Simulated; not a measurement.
SiO₂ (space group Fd-3m)

```
SiO2
1.0
    0.00000     3.70063     3.70063
    3.70063     0.00000     3.70063
    3.70063     3.70063     0.00000
Si O
2 4
Cartesian
  5.55095   5.55095   5.55095
  3.70063   3.70063   3.70063
  2.77548   2.77548   4.62579
  2.77548   4.62579   2.77548
  4.62579   4.62579   4.62579
  4.62579   2.77548   2.77548
```

The slice is a {100} plane (indices of the conventional cell) through the point (0.625, 0.625, 0.625) (fractional), spanned by u = [100] and v = [0 1 -1] in vectors of this cell: u (5.23 Å) and v (5.23 Å, at 90° to u). It covers one period; positions are fractions (u, v).

Level of theory: r2SCAN (plane waves to 500 eV, PAW, scalar-relativistic). k mesh 8×8×8. Inside the PAW spheres the values are not all-electron values, and peaks at nuclei hang on which shells count as valence. SiO2 was relaxed with its symmetry unable to fall. This is a high-temperature form of SiO2.

### Question
Sketch the density of the lowest conduction band (whole band as if filled, smooth part) on this plane as a map.

### Answer
| v \ u | 0.00 | 0.15 | 0.30 | 0.45 | 0.60 | 0.75 | 0.90 |
|---|---|---|---|---|---|---|---|
| 0.90 | 0.044 | 0.004 | 0.011 | 0.028 | 0.006 | 0.015 | 0.006 |
| 0.80 | 0.004 | 0.015 | 0.020 | 0.005 | 0.009 | 0.023 | 0.009 |
| 0.70 | 0.019 | 0.024 | 0.026 | 0.020 | 0.022 | 0.027 | 0.022 |
| 0.60 | 0.028 | 0.029 | 0.030 | 0.028 | 0.029 | 0.030 | 0.029 |
| 0.50 | 0.031 | 0.031 | 0.031 | 0.031 | 0.031 | 0.031 | 0.031 |
| 0.40 | 0.028 | 0.029 | 0.030 | 0.028 | 0.029 | 0.030 | 0.029 |
| 0.30 | 0.019 | 0.024 | 0.026 | 0.020 | 0.022 | 0.027 | 0.022 |
| 0.20 | 0.004 | 0.015 | 0.020 | 0.005 | 0.009 | 0.023 | 0.009 |
| 0.10 | 0.044 | 0.004 | 0.011 | 0.028 | 0.006 | 0.015 | 0.006 |
| 0.00 | 0.142 | 0.004 | 0.005 | 0.107 | 0.036 | 0.009 | 0.036 |

Values: density of the lowest conduction band (whole band as if filled, smooth part) in e/Å³.
